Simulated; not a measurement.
Input file for the program:

Input:
```yaml
crystal:
  lattice:
    - [4.07925, 0.0, 0.0]
    - [0.0, 4.07925, 0.0]
    - [0.0, 0.0, 4.07925]
  atoms:
    - { symbol: Cs, position: [0.0, 0.0, 0.0] }
    - { symbol: Cl, position: [0.5, 0.5, 0.5] }
kpoints:
  mp_grid: { grid: [6, 6, 6] }
hamiltonian:
  xc: r2scan
  pseudopotentials: { kind: paw }
scf:
  occupations: { method: gaussian, width: 0.05 }
relax:
  f_tol: 0.02
  max_steps: 150
  cell: {}
output: { eigenvalues: true }
```

Output (shortened):

```
Pseudopotential: Cs, paw, valence charge 9
Pseudopotential: Cl, paw, valence charge 7
Functional definition: r2SCAN
Crystal: 2 atoms, lattice volume = 67.880 Å³
Basis set: ecut = 500 eV, 1743 PW (Γ), exchange–correlation on 120×120×120 points (64 copies of the dense FFT grid, shifted against one another)
Bands: 12, of which v1, the nominal top of the filled ones, is band 8 counted from 1 (7 counted from 0)
Symmetry: 48 space group operations
Space group: Pm-3m (ITA 221), of the structure as read, at distance tolerance 4.1e-5 Å
k-points: 20 of 216
SCF iter   1: F=—  HF=-6773.913764 eV  |F-HF|=—  |Δ(HF+E_count)|=         —  Δρ=3.79e-3  dr2=8.33e-3  dr2_τ=1.54e-3  ethr=1.77e-3  ⟨swp⟩=7.9  Hψ=1713  notcnv=0
preconditioner: auto → none
SCF iter   2: F=—  HF=-6773.930162 eV  |F-HF|=—  |Δ(HF+E_count)|=   1.64e-2  Δρ=1.55e-3  dr2=9.47e-4  dr2_τ=7.62e-5  ethr=5.21e-5  ⟨swp⟩=2.0  Hψ=625  notcnv=0
SCF iter   3: F=—  HF=-6773.930093 eV  |F-HF|=—  |Δ(HF+E_count)|=   6.89e-5  Δρ=3.62e-4  dr2=4.77e-5  dr2_τ=5.82e-6  ethr=5.92e-6  ⟨swp⟩=2.1  Hψ=349  notcnv=0
SCF iter   4: F=—  HF=-6773.930110 eV  |F-HF|=—  |Δ(HF+E_count)|=   1.74e-5  Δρ=1.03e-4  dr2=1.08e-5  dr2_τ=1.56e-6  ethr=2.98e-7  ⟨swp⟩=2.2  Hψ=397  notcnv=0
iter 5 did not close the SCF: its close was put off for the readings that it lacked (scf_convergence_deferred on its scf_iter line)
SCF iter   5: F=-6773.930107 eV  HF=-6773.930107 eV  |F-HF|=1.22e-7  |Δ(HF+E_count)|=   3.06e-6  Δρ=7.80e-6  dr2=2.99e-8  dr2_τ=6.36e-9  ethr=6.75e-8  ⟨swp⟩=2.0  Hψ=380  notcnv=0
SCF iter   6: F=-6773.930107 eV  HF=-6773.930107 eV  |F-HF|=1.52e-9  |Δ(HF+E_count)|=   1.34e-7  Δρ=2.24e-6  dr2=2.32e-9  dr2_τ=4.51e-10  ethr=1.87e-10  ⟨swp⟩=3.9  Hψ=1214  notcnv=0
SCF 1 converged in 6 iterations: F = -6773.930107 eV  dr2 = 2.32e-9
relax step   1: F+E_penalty+E_count = -6773.93010746 eV  Δ(F+E_penalty+E_count) = +0.000e0 eV  max|allowed force component| = 0.0 eV/Å  Δτ_max = 0.0000 Å  P = +0.917 GPa  Ω = 67.880 Å³  (6 SCF iters, dr2 threshold 1.00e-7 eV, accepted)
Crystal: 2 atoms, lattice volume = 69.464 Å³
Basis set: ecut = 500 eV, 1791 PW (Γ), exchange–correlation on 120×120×120 points (64 copies of the dense FFT grid, shifted against one another)
iter 1 solved again at ethr=2.41e-6 eV; its pass at ethr=3.10e-3 eV (dr2=3.86e-4 eV) is discarded
SCF iter   1: F=—  HF=-6773.930843 eV  |F-HF|=—  |Δ(HF+E_count)|=         —  Δρ=4.71e-4  dr2=3.36e-4  dr2_τ=1.07e-3  ethr=2.41e-6  ⟨swp⟩=2.1  Hψ=1922  notcnv=0
preconditioner: auto → none
SCF iter   2: F=—  HF=-6773.936580 eV  |F-HF|=—  |Δ(HF+E_count)|=   5.74e-3  Δρ=1.98e-4  dr2=2.31e-5  dr2_τ=6.44e-6  ethr=2.10e-6  ⟨swp⟩=2.0  Hψ=480  notcnv=0
SCF iter   3: F=—  HF=-6773.936588 eV  |F-HF|=—  |Δ(HF+E_count)|=   7.62e-6  Δρ=8.97e-5  dr2=4.24e-6  dr2_τ=2.20e-7  ethr=1.44e-7  ⟨swp⟩=2.0  Hψ=397  notcnv=0
SCF iter   4: F=-6773.936588 eV  HF=-6773.936588 eV  |F-HF|=2.36e-8  |Δ(HF+E_count)|=   4.91e-7  Δρ=5.35e-6  dr2=1.31e-8  dr2_τ=1.59e-9  ethr=1.25e-9  ⟨swp⟩=4.0  Hψ=1394  notcnv=0
SCF 2 converged in 4 iterations: F = -6773.936588 eV  dr2 = 1.31e-8
relax step   2: F+E_penalty+E_count = -6773.93658848 eV  Δ(F+E_penalty+E_count) = -6.481e-3 eV  max|allowed force component| = 0.0 eV/Å  Δτ_max = 0.0000 Å  P = +0.418 GPa  Ω = 69.464 Å³  energy of the carried Pulay correction = -6.137e-5 eV  (4 SCF iters, dr2 …
Crystal: 2 atoms, lattice volume = 70.846 Å³
iter 1 solved again at ethr=1.87e-6 eV; its pass at ethr=3.10e-3 eV (dr2=2.99e-4 eV) is discarded
SCF iter   1: F=—  HF=-6773.934312 eV  |F-HF|=—  |Δ(HF+E_count)|=         —  Δρ=4.07e-4  dr2=2.60e-4  dr2_τ=7.75e-4  ethr=1.87e-6  ⟨swp⟩=2.0  Hψ=1883  notcnv=0
preconditioner: auto → none
SCF iter   2: F=—  HF=-6773.938451 eV  |F-HF|=—  |Δ(HF+E_count)|=   4.14e-3  Δρ=1.69e-4  dr2=1.72e-5  dr2_τ=4.82e-6  ethr=1.62e-6  ⟨swp⟩=2.0  Hψ=480  notcnv=0
SCF iter   3: F=—  HF=-6773.938455 eV  |F-HF|=—  |Δ(HF+E_count)|=   3.25e-6  Δρ=7.63e-5  dr2=3.10e-6  dr2_τ=1.64e-7  ethr=1.08e-7  ⟨swp⟩=2.0  Hψ=396  notcnv=0
SCF iter   4: F=-6773.938455 eV  HF=-6773.938455 eV  |F-HF|=1.58e-8  |Δ(HF+E_count)|=   4.45e-7  Δρ=4.53e-6  dr2=9.89e-9  dr2_τ=1.19e-9  ethr=1.25e-9  ⟨swp⟩=4.0  Hψ=1367  notcnv=0
SCF 3 converged in 4 iterations: F = -6773.938455 eV  dr2 = 9.89e-9
relax step   3: F+E_penalty+E_count = -6773.93845505 eV  Δ(F+E_penalty+E_count) = -1.867e-3 eV  max|allowed force component| = 0.0 eV/Å  Δτ_max = 0.0000 Å  P = +0.035 GPa  Ω = 70.846 Å³  energy of the carried Pulay correction = -1.138e-4 eV  (4 SCF iters, dr2 …
Crystal: 2 atoms, lattice volume = 70.846 Å³
Basis set: ecut = 500 eV, 1791 PW (Γ), exchange–correlation on 128×128×128 points (64 copies of the dense FFT grid, shifted against one another)
iter 1 solved again at ethr=2.70e-7 eV; its pass at ethr=3.10e-3 eV (dr2=4.32e-5 eV) is discarded
SCF iter   1: F=—  HF=-6773.938555 eV  |F-HF|=—  |Δ(HF+E_count)|=         —  Δρ=3.42e-5  dr2=5.57e-8  dr2_τ=2.50e-7  ethr=2.70e-7  ⟨swp⟩=3.1  Hψ=2416  notcnv=0
preconditioner: auto → none
SCF iter   2: F=—  HF=-6773.938565 eV  |F-HF|=—  |Δ(HF+E_count)|=   9.87e-6  Δρ=1.72e-5  dr2=1.41e-8  dr2_τ=6.43e-8  ethr=3.48e-10  ⟨swp⟩=2.1  Hψ=403  notcnv=0
SCF iter   3: F=—  HF=-6773.938566 eV  |F-HF|=—  |Δ(HF+E_count)|=   1.05e-6  Δρ=1.88e-6  dr2=1.95e-9  dr2_τ=5.00e-10  ethr=8.79e-11  ⟨swp⟩=2.0  Hψ=380  notcnv=0
SCF iter   4: F=—  HF=-6773.938566 eV  |F-HF|=—  |Δ(HF+E_count)|=   1.72e-9  Δρ=3.26e-7  dr2=2.59e-11  dr2_τ=1.57e-11  ethr=1.22e-11  ⟨swp⟩=2.0  Hψ=376  notcnv=0
SCF iter   5: F=-6773.938566 eV  HF=-6773.938566 eV  |F-HF|=1.82e-11  |Δ(HF+E_count)|=  2.86e-10  Δρ=1.02e-7  dr2=4.10e-12  dr2_τ=1.30e-12  ethr=1.00e-12  ⟨swp⟩=6.5  Hψ=1180  notcnv=0
SCF 4 converged in 5 iterations: F = -6773.938566 eV  dr2 = 4.10e-12
relax step   4: F+E_penalty+E_count = -6773.93856624 eV  Δ(F+E_penalty+E_count) = -1.112e-4 eV  max|allowed force component| = 0.0 eV/Å  Δτ_max = 0.0000 Å  P = +0.034 GPa  Ω = 70.846 Å³  stress off target by 3.45e-2 GPa  SCF on the basis re-selected at this …
basis re-selected at this cell: Δ(F+E_penalty+E_count) = -1.112e-4 eV, ΔP =  0.000 GPa vs the last step
the relaxation is at rest under the 48 symmetry operations that the run kept from its start: a minimum is not shown …
SCF converged after 5 iterations
Stability not checked: this state was not tested for a lower state beside it, because too few of the mixer's solves of this state at the end of the SCF gave a …
Free energy (F): -6773.938566 eV
Harris-Foulkes:  -6773.938566 eV  (|F-HF|=1.82e-11)
Internal energy: -6773.938566 eV  (E = F + TS)
E sigma→0 (E₀):  -6773.938566 eV
Fermi energy:    5.504720 eV
--- Per-component energies (eV) ---
  E_band       = -64.465282
  E_kinetic    = 304.153769
  E_local      = -429.519418  (includes V_loc(G=0)·N_el)
  E_nonlocal   = 57.473908
  E_hartree    = 139.422721
  E_xc         = -267.974005
  E_vxc        = -274.198096  (∫ρ·V_xc dr)
  E_paw        = -5759.794602  (= ΣΔE_a)
  E_vpaw       = -15.038716  (= ΣTr[D̂ρ^β])
  E_aug_tail   = 0.000037  (compensation charges beyond the density's cutoff)
  E_vtau       = 13.817759  (kinetic-family band-sum trace: ∫τ·v_τ [+ j·A + Jᵃ·Aᵃ] dr)
  E_ewald      = -817.614449
  E_core_change = -0.086528  (= ΣΔE_core)
  E_smearing   =  0.000000  (= −TS)
  E_closure    = 0.000000  (closes the sum)
  Σ components = -6773.938566   (vs F -6773.938566, Δ=0.00e0)
  [band-id]    e_kinetic+e_local+e_nonlocal+2·e_hartree+e_vxc+e_vpaw+e_augmentation_tail+e_vtau = -64.465315   (vs E_band -64.465282, Δ=-3.28e-5)
--- Forces (eV/Å), atoms counted from 1 ---
  atom   1  Cs     0.00000000     0.00000000     0.00000000
  atom   2  Cl     0.00000000     0.00000000     0.00000000
  max |Σ_I F_I| component: 0.0 eV/Å
--- Stress (GPa, compression-positive) ---
        0.034496       0.000000       0.000000
        0.000000       0.034496       0.000000
        0.000000       0.000000       0.034496
  P = ⅓ Tr σ = 0.0345 GPa (0.345 kbar)
--- Band table (eV; the first three rows and the last of 20) ---
  k-point 0: bands = ["-17.3285", "-10.1560", "-3.4607", "-3.4607", "-3.4607", "2.5490", "2.5490", "2.5490", "8.4603", "8.4603", "8.5686", "13.2617"]
  k-point 1: bands = ["-17.3079", "-10.1657", "-3.6044", "-3.4270", "-3.4270", "2.2213", "2.4953", "2.4953", "8.6461", "9.0488", "9.2490", "13.0246"]
  k-point 2: bands = ["-17.2659", "-10.1879", "-3.8633", "-3.3575", "-3.3575", "1.6671", "2.3836", "2.3836", "9.1334", "10.1831", "10.9656", "12.7737"]
  k-point 19: bands = ["-17.1074", "-9.9937", "-3.9853", "-3.9853", "-3.9853", "1.4802", "1.4802", "1.4802", "11.6978", "11.6978", "11.6978", "13.7076"]
--- Relaxed structure (3 steps of the walk, 3 accepted, 1 SCFs on fresh bases) ---
  F+E_penalty+E_count = -6773.93856624 eV   max|allowed force component| = 0.0 eV/Å   (the final SCF, on the basis selected at the relaxed cell)
  cell:  # Å, volume = 70.8460 Å³
    - [4.13782249559993, 0.0, 0.0]
    - [0.0, 4.13782249559993, 0.0]
    - [0.0, 0.0, 4.13782249559993]
  atoms:
    - { symbol: Cs, position: [0.0, 0.0, 0.0] }
    - { symbol: Cl, position: [0.5, 0.5, 0.5] }
```

Cost: about 10 core-seconds (a rough figure) on shared cores.

Symmetry was held in the r²SCAN relaxation. Spin–orbit coupling is left out wherever it is not named.

Potentials: the later of the program's two PAW sets.

The program is a plane-wave DFT code.
